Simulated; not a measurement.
AgW:
```
AgW
1.0
    0.00000     2.63332     2.63332
    2.63332     0.00000     2.63332
    2.63332     2.63332     0.00000
Ag W
1 1
Direct
  0.00000   0.00000   0.00000
  0.50000   0.50000   0.50000
```

Relaxed with PBEsol. Special points in fractions of this cell's reciprocal vectors: Γ (0.000, 0.000, 0.000); X (0.500, 0.000, 0.500); U (0.625, 0.250, 0.625); K (0.375, 0.375, 0.750); L (0.500, 0.500, 0.500); W (0.500, 0.250, 0.750).

Q: List the band energies nearest the Fermi level at these points for the unnamed program at the PBEsol level (PAW).

A: In eV from the Fermi level; about four levels below and three above (degenerate sets whole), none deeper than 8.9 eV; points with the same levels are listed once.

```json
[
 {"k": "Γ", "below": "-6.58 -6.58 -6.01 -6.01 -6.01", "above": "0.67 0.67 0.67"},
 {"k": "X", "below": "-4.74 -4.74 -4.33 -1.12", "above": "0.15 1.22 1.22"},
 {"k": "U", "below": "-4.87 -3.86 -1.24 -0.95", "above": "0.19 0.94 1.70"},
 {"k": "L", "below": "-4.53 -1.89 -1.56 -1.56", "above": "0.71 0.71 1.64"},
 {"k": "W", "below": "-3.44 -1.34 -0.86 -0.86", "above": "1.21 2.92 2.92"}
]
```

Space group Fm-3m (rock salt). The start of the workflow was typed in or built on a structure type; neither database checked (COD, Materials Project) lists it. Its standing as an ambient phase is unchecked. The cell was relaxed with PBEsol under the symmetry of its start. At this level the phase is mechanically unstable. The run is not spin-polarised. Its formation energy is positive at this level, so the cell may be metastable or incomplete. Scalar-relativistic: spin–orbit coupling is off unless named, which matters more the heavier the elements.

Potentials: the earlier of the program's two PAW sets. The files were generated under PBE; for other functionals the program regenerates the frozen cores, and for LDA and PBEsol the local potential too.
